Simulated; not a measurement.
Al₂Au:
Space group Fm-3m (No. 225); a = 6.0099 Å, b = 6.0099 Å, c = 6.0099 Å, α = 90.00°, β = 90.00°, γ = 90.00°

| atom | site | symmetry | x | y | z |
|---|---|---|---|---|---|
| Al | 8c | -43m | 0.2500 | 0.2500 | 0.2500 |
| Au | 4a | m-3m | 0.0000 | 0.0000 | 0.0000 |
(The calculation used a cell of 3 atoms; values per cell refer to that cell.)

Relaxed with r²SCAN.

**Question.** Decompose the optical modes at the zone centre into irreducible representations, and say which are infrared and Raman allowed.

**Answer.** Point group m-3m: Γ_opt = T1u + T2g. Infrared: T1u. Raman: T2g.

**Question.** Assign frequencies (DFPT, DFT-r²SCAN with PAW potentials).

**Answer.** T1u 230, T2g 262 cm⁻¹.

The cell was relaxed with r²SCAN under the symmetry of its start. As this level gives no gap, phonon frequencies hold no LO–TO term and depend on the k-mesh and smearing (Fermi–Dirac, 0.1 eV here). Spin–orbit coupling is left out wherever it is not named.

Potentials: the earlier of the program's two PAW sets.
